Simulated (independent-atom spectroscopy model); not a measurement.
**Ion backscattering of Pb₂ClOF**

Material: Pb₂ClOF, density 7.812 g/cm³ (from a cell in the Crystallography Open Database). Simulated ion backscattering from a thin film (Rutherford cross sections with L'Ecuyer screening, mean atomic weights, no energy loss or resonances); ideal resolution, and atoms about as light as the ion give no peak.

Input settings:

```yaml
task: "rbs"
elements: ["Pb", "Cl", "O", "F"]
counts: [2, 1, 1, 1]
density: 7.812   # g/cm^3
ion: "He"
ion_energy: 1.5   # MeV
scattering_angle: 165   # deg
```

Conditions: 1.5 MeV ⁴He ions, scattering angle 165°.

```tsv
energy (keV)	assignment	relative intensity	kinematic factor	cross section (b/sr)
549	O	0.43	0.3659	0.134
647	F	0.56	0.4312	0.177
960	Cl	2.1	0.6403	0.670
1390	Pb	100.0	0.9269	15.6
```

Q: How do the shares of the listed intensity compare with the atomic fractions?

A: Pb: 97.0 % of the intensity, 40.0 % of the atoms; Cl: 2.1 % of the intensity, 20.0 % of the atoms; F: 0.5 % of the intensity, 20.0 % of the atoms; O: 0.4 % of the intensity, 20.0 % of the atoms. The Rutherford cross section grows roughly as Z².
